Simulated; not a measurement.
ReB$_{2}$, in the lowest among the structures calculated here: P6₃/mmc (No. 194), hP6; a = 2.8903 Å, b = 2.8903 Å, c = 7.4536 Å, α = 90.00°, β = 90.00°, γ = 120.00°; Re 2c (0.333, 0.667, 0.250); B 4f (0.667, 0.333, 0.048). Calculation: PBEsol (plane waves to 420 eV, PAW, scalar-relativistic). Element references, the lowest calculated here: Re (P6₃/mmc), B (R-3m).

Q: What is the computed formation energy of this P6₃/mmc form of ReB2 from the elements (PBEsol)?

A: -0.47 eV/atom.

Q: Is it stable against the other phases calculated?

A: Yes: the most favourable decomposition, ReB2 → 1.67 B + 0.33 Re3B (B R-3m, Re3B Cmcm), costs 0.36 eV/atom.

Q: Over what range of chemical potentials is ReB2 stable among the phases calculated here? Give the corners of its window as Δμ = μ − μ(element).

A: 
```
in equilibrium with  Δμ(B) (eV)  Δμ(Re) (eV)
-------------------  ----------  -----------
B                          0.00        -1.40
Re3B                      -0.65        -0.09
```

At every corner Σ nΔμ equals the formation energy, about -1.4 eV per formula unit; the corners carry the error of several atoms' energies, a few 0.01 eV.

Hull of the energies calculated here, no anion corrections, zero temperature, no zero-point energy; an uncalculated phase could lie lower. Values are rounded to 0.01 eV/atom. Spin-orbit coupling is missing from these energies, which matters for elements this heavy. The compounds carry no spin polarisation.
